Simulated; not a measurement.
# AcPd2 (AlB2-type structure)

The computed numbers are results of PBEsol, scalar-relativistic (no spin polarisation) in a plane-wave PAW code at 600 eV, 8×8×8 k-mesh, Gaussian smearing of 0.05 eV; PAW files: the program's generated set soft_2.

```
CELL_PARAMETERS angstrom
4.51803 0.00000 0.00000
-2.25901 3.91273 0.00000
0.00000 0.00000 3.96199
ATOMIC_POSITIONS crystal
Ac 0.00000 0.00000 0.00000
Pd 0.33333 0.66667 0.50000
Pd 0.66667 0.33333 0.50000
```

The cell came from substitution into a structure type; no database entry of this phase was matched, which doesn't show that none exists.

The cell is relaxed to zero pressure at this level.

The cell has space group P6/mmm (read at 0.01 Å). In it the stress is 0.05, 0.05, 0.14, 0.00, 0.00, 0.00 GPa, so the shape isn't fully relaxed, and the largest force component 0.000 eV/Å. Each change below starts from this cell, without further relaxation. Stress is in GPa, positive in compression, in the order xx, yy, zz, yz, xz, xy; energies are counted from the cell above and are free energies with the smearing's entropy, which match forces and stress in a metal.

Question: One atom was moved along a Cartesian axis, and these forces appeared. Which atom, and about how far?
| atom | Fx (eV/Å) | Fy | Fz |
| --- | --- | --- | --- |
| Ac1 | 0.000 | 0.000 | -0.417 |
| Pd2 | 0.000 | 0.000 | 0.208 |
| Pd3 | 0.000 | 0.000 | 0.208 |

Answer: Atom 1 (Ac) is moved by 0.12 Å along z; the energy changes by 24.9 meV per cell.

Question: What stress follows from an engineering strain of 1 % in zz, atoms carried along?

Answer: -0.62, -0.62, -0.70, 0.00, 0.00, 0.00 GPa; the energy changes by 1.2 meV per cell.
The change of the stress over the strain gives a clamped-atom stiffness of about 84 GPa for this component, a secant value that lies under the elastic constant in tension and over it in compression, by several per cent for each per cent of strain.
In a harmonic crystal the energy would rise by V(½Cε² − σ₀ε), with σ₀ the stress of the unstrained cell, = 1.2 meV, which matches.

No spin–orbit coupling, a notable omission for heavy elements.

Time and hardware: 3 timed runs behind this (PBEsol single point; inputs of 3 atoms) took 3.2 to 9.4 s of wall time each, on 4 threads (processor not recorded). The program was a development build.
